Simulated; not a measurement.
## Al₃GaN₄ and its competing phases

Computed with DFT PBE, scalar-relativistic, plane waves, PAW. Settings: cutoff 420 eV, Γ-centred meshes spaced at most about 0.3 Å⁻¹ (2π included), Gaussian smearing. No spin polarisation.

Energies over the elements count from the elements' standard structures at the same level (N₂ as a molecule), with no fitted energy shifts.

These are static total energies at zero pressure.

The competitors are the elements and 8 reference phases of this chemical system (from databases or known types: Al2GaN3, Al3Ga, Al3GaN4, AlGa3, AlGa3N4, AlGaN2, AlN, GaN), relaxed at the same level; other known phases may be missing.

The candidate was reached from: Al and Ga ordered on rock salt sites.

```
CELL_PARAMETERS angstrom
2.91428 0.00000 0.00000
0.00000 2.91428 0.00000
0.00000 0.00000 8.26076
ATOMIC_POSITIONS crystal
Al 0.00000 0.00000 0.25416
Al 0.50000 0.50000 0.50000
Al 0.00000 0.00000 0.74584
Ga 0.50000 0.50000 0.00000
N 0.00000 0.00000 0.00000
N 0.50000 0.50000 0.25611
N 0.00000 0.00000 0.50000
N 0.50000 0.50000 0.74389
```

The lowest competing mixture at this composition:

```tsv
phase	space group	source	share of atoms	ΔE_f (eV/atom)
AlN	P6_3mc (No. 186)	COD	0.7500	-1.368
GaN	P6_3mc (No. 186)	Materials Project	0.2500	-0.443
```

Problem. What are the hull's energy here, the candidate's formation energy and its margin?

Solution. The hull lies at -1.137 eV/atom, the weighted sum of the last column. The candidate has -0.867 eV/atom, which is 0.27 eV/atom above it. The candidate matches no cell in the subsets of the Crystallography Open Database and the Materials Project at hand. A phase this far over the hull is unlikely to be made.
